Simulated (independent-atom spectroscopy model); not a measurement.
Simulated ion backscattering from a thin film (Rutherford cross sections with L'Ecuyer screening, mean atomic weights, no energy loss or resonances); ideal resolution, and atoms about as light as the ion give no peak. Conditions: 3 MeV ⁷Li ions, scattering angle 120°.

Task: Which composition gives this spectrum?

```
energy (keV)  relative intensity
        2624                62.7
        2706               100.0
```

In this model the signal per atom, relative to the largest, is 0.627 for the peak at 2624, 1.00 for the peak at 2706.

A. GdTl₃
B. Gd₂Tl
C. GdTl
D. Gd₃Tl

Result: C. Assignments: 2624 Gd, 2706 Tl. Intensity over signal per atom gives Gd 62.7/0.627 ≈ 100, Tl 100.0/1.00 ≈ 100, in the ratio 1 : 1.
